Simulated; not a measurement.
BaCuTeF in space group P4/nmm (No. 129; Ba on 2c, Cu on 2a, Te on 2c, F on 2b) at seven volumes, DFT-r²SCAN with PAW potentials, shape and atoms relaxed at each. One row is withheld.

```tsv
V (Å³/atom)	P (GPa)	gap on the k-mesh (eV)
20.944	5.83	1.04
21.634	3.57	1.11
22.325	1.65	1.18
23.015	0.00	1.23
23.706	-1.40	1.27
24.396	-2.59	1.30
25.087	?	?
```

Question: Fit the shown pressures and predict the withheld one.

Answer: P = (3/2)B₀(x^(7/2) − x^(5/2))[1 + (3/4)(B′ − 4)(x − 1)] with x = (V₀/V)^(2/3). Least squares on the six rows gives V₀ = 23.017 Å³/atom, B₀ = 50.5 GPa, B′ = 4.28. At V = 25.087, x = 0.9442 and P = -3.62 GPa. The run itself gave -3.60 GPa.

Question: Do the same for the gap.

Answer: A parabola in y = ln(V/V₀) gives E_g = 1.23 + (1.5)y + (-5)y² eV; at y = 0.0861 that is 1.32 eV. The run gave 1.33 eV.

The workflow started from a Materials Project entry (that database holds measured and hypothetical structures alike); the Crystallography Open Database copy checked does not list it. Whether it is the stable phase at ambient conditions was not checked. The r²SCAN relaxation kept the symmetry of its start; whether a distortion lowers the energy is not shown. The run is not spin-polarised. No Hubbard U is applied. Scalar-relativistic: spin–orbit coupling is off unless named, which matters more the heavier the elements.

Potentials: the later of the program's two PAW sets.
